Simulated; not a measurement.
**SiW₄ and its competing phases**

These are results of DFT PBE, scalar-relativistic, plane waves, PAW, not measurements. All cells share a 420 eV cutoff and Γ-centred k meshes spaced at most about 0.3 Å⁻¹ (about 0.25 or finer for metals, 2π included). No spin polarisation.

The zero of energy is the elements' standard structures at the same level; no fitted shifts are applied.

All energies are static (0 K, no zero-point motion). Spin–orbit coupling, which can matter for W, is left out.

The competitors are the elements and 5 reference phases of this chemical system (from databases or known types: Si2W, Si2W3, Si3W5, SiW, SiW3), relaxed at the same level; other known phases may be missing.

The candidate was reached from: a relaxed cell, shaken at random and relaxed again.

```cif
data_structure
_symmetry_space_group_name_H-M 'C2/m'
_symmetry_Int_Tables_number 12
_cell_length_a 4.4996
_cell_length_b 3.1591
_cell_length_c 11.1004
_cell_angle_alpha 90.000
_cell_angle_beta 91.980
_cell_angle_gamma 90.000
_cell_volume 157.69
loop_
_atom_site_label
_atom_site_type_symbol
_atom_site_symmetry_multiplicity
_atom_site_Wyckoff_symbol
_atom_site_fract_x
_atom_site_fract_y
_atom_site_fract_z
_atom_site_occupancy
Si1 Si 2 a 0.00000 0.00000 0.00000 1
W1 W 4 i 0.27095 0.00000 0.80420 1
W2 W 4 i 0.24170 0.00000 0.39880 1
```

Question: Is it stable, and against what?

Answer: Not stable. Its formation energy is 0.044 eV/atom. The lowest competing mixture at this composition is this:

| phase | space group | source | share of atoms | ΔE_f (eV/atom) |
| --- | --- | --- | --- | --- |
| W | - | element | 0.7000 | 0.000 |
| Si2W | I4/mmm (No. 139) | Materials Project | 0.3000 | -0.339 |

The mixture lies at -0.102 eV/atom, and the candidate lies 146 meV/atom above it. The candidate matches no cell in the subsets of the Crystallography Open Database and the Materials Project at hand. It is metastable at best. Whether it is a true minimum wasn't tested by phonons.
